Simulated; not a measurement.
GaGeTe in space group R-3m (No. 166; Ga on 6c, Ge on 6c, Te on 6c) under volume change, r²SCAN+D4 (plane waves, PAW), shape and atoms relaxed at each volume. The gaps are read at the points of the k-mesh only: band edges between them are missed, so the true gap can be smaller, and the uneven steps from volume to volume need not be physical.

```json
[
 {"V (Å³/atom)": "25.331", "E − E(relaxed) (meV/atom)": "27.6", "P (GPa)": "4.12", "gap on the k-mesh (eV)": "0.35"},
 {"V (Å³/atom)": "26.166", "E − E(relaxed) (meV/atom)": "10.9", "P (GPa)": "2.35", "gap on the k-mesh (eV)": "0.43"},
 {"V (Å³/atom)": "27.001", "E − E(relaxed) (meV/atom)": "2.4", "P (GPa)": "0.98", "gap on the k-mesh (eV)": "0.54"},
 {"V (Å³/atom)": "27.836", "E − E(relaxed) (meV/atom)": "0.0", "P (GPa)": "0.00", "gap on the k-mesh (eV)": "0.55"},
 {"V (Å³/atom)": "28.671", "E − E(relaxed) (meV/atom)": "1.8", "P (GPa)": "-0.63", "gap on the k-mesh (eV)": "0.59"},
 {"V (Å³/atom)": "29.506", "E − E(relaxed) (meV/atom)": "5.9", "P (GPa)": "-0.90", "gap on the k-mesh (eV)": "0.68"}
]
```

The workflow started from a Materials Project entry (that database holds measured and hypothetical structures alike); the Crystallography Open Database copy checked does not list it. Whether it is the stable phase at ambient conditions was not checked. The cell was relaxed with r²SCAN+D4 under the symmetry of its start; whether a distortion lowers the energy is not shown. Scalar-relativistic: spin–orbit coupling is off unless named, which matters more the heavier the elements.

Potentials: the later of the program's two PAW sets.
